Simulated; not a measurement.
Mg2Sn (fluorite or antifluorite type, space group No. 225) under volume change, the unnamed program at the r²SCAN level (PAW), scaled uniformly.

```csv
V (Å³/atom),E − E(relaxed) (meV/atom),P (GPa)
23.433,___,___
24.206,14.8,3.24
24.978,3.5,1.49
25.751,0.0,-0.01
26.523,___,___
27.296,12.1,-2.39
28.068,26.0,-3.33
```

Q: What belongs in the gaps?

A: 
- 26.523, E − E(relaxed) (meV/atom): 3.2
- 26.523, P (GPa): -1.29
- 23.433, E − E(relaxed) (meV/atom): 35.2
- 23.433, P (GPa): 5.27

Q: What does a third-order Birch–Murnaghan fit give for V₀, B₀ and B′?

A: V₀ = 25.75 Å³/atom, B₀ = 46.1 GPa, B′ = 4.1.

Space group Fm-3m (fluorite or antifluorite type). The r²SCAN relaxation kept the symmetry of its start; of distortions, only those at the zone centre were tested. Spin–orbit coupling is left out wherever it is not named.

Potentials: the later of the program's two PAW sets.
